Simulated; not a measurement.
In7Te10:
```xyz
34
Lattice="7.6344 4.4077 6.4012 -7.6344 4.4077 6.4012 0.0000 -8.8155 6.4012" Properties=species:S:1:pos:R:3 pbc="T T T"
In     3.1396     3.2686     8.0140
In    -4.4005     1.0847     8.0140
In     1.2609    -4.3533     8.0140
In     1.2609     4.3533    11.1897
In     3.1396    -3.2686    11.1897
In    -4.4005    -1.0847    11.1897
In     0.2596    -2.5628     4.3948
In     2.0896     1.5062     4.3948
In    -2.3492     1.0565     4.3948
In    -2.3492    -1.0565    14.8089
In     0.2596     2.5628    14.8089
In     2.0896    -1.5062    14.8089
In     0.0000     0.0000     8.2000
In     0.0000     0.0000    11.0037
Te    -4.5314    -1.7556     8.4083
Te     3.7862    -3.0465     8.4083
Te     0.7453     4.8022     8.4083
Te     0.7453    -4.8022    10.7954
Te    -4.5314     1.7556    10.7954
Te     3.7862     3.0465    10.7954
Te     5.0443     4.4077     6.4012
Te    -6.3394     2.1647     6.4012
Te     1.2950    -6.5724     6.4012
Te     2.5457     0.6578     7.0868
Te    -1.8425     1.8757     7.0868
Te    -0.7032    -2.5335     7.0868
Te    -0.7032     2.5335    12.1168
Te     2.5457    -0.6578    12.1168
Te    -1.8425    -1.8757    12.1168
Te     6.2390     0.0000     9.6018
Te    -3.1195     5.4031     9.6018
Te    -3.1195    -5.4031     9.6018
Te     0.0000     0.0000     3.1709
Te     0.0000     0.0000    16.0328
```

Relaxed with r²SCAN. Special points in fractions of this cell's reciprocal vectors: Γ (0.000, 0.000, 0.000); T (0.500, 0.500, 0.500); H2 (0.517, 0.483, 0.500); H0 (0.500, -0.483, 0.483); L (0.500, 0.000, 0.000); S0 (0.491, -0.491, 0.000); S2 (0.509, 0.000, 0.491); F (0.500, 0.000, 0.500).

**Question.** List the band energies nearest the valence-band maximum at these points for the unnamed program at the r²SCAN level (PAW).

**Answer.** In eV from the valence-band maximum; about four levels below and three above (degenerate sets whole), none deeper than 8.9 eV; points with the same levels are listed once.

```csv
k,below,above
Γ,-0.71 -0.71 -0.23 -0.23 -0.02,1.36 1.78 1.78
T,-0.75 -0.74 -0.74 -0.33 -0.16 -0.16,1.70 1.75 1.75
H2,-0.73 -0.33 -0.16 -0.16,1.69 1.74 1.75
L,-0.47 -0.45 -0.18 -0.01,1.48 1.50 1.66
S0,-0.58 -0.26 -0.20 -0.10,1.57 1.64 1.71
```

Space group R32. The first step of the workflow began from a Materials Project structure, measured or hypothetical; the Crystallography Open Database files this formula in space group No. 155, but the cells were not matched. Whether it is the stable phase at ambient conditions was not checked. The cell was relaxed with r²SCAN under the symmetry of its start; whether a distortion lowers the energy is not shown. Spin–orbit coupling is left out wherever it is not named.

Potentials: the later of the program's two PAW sets.
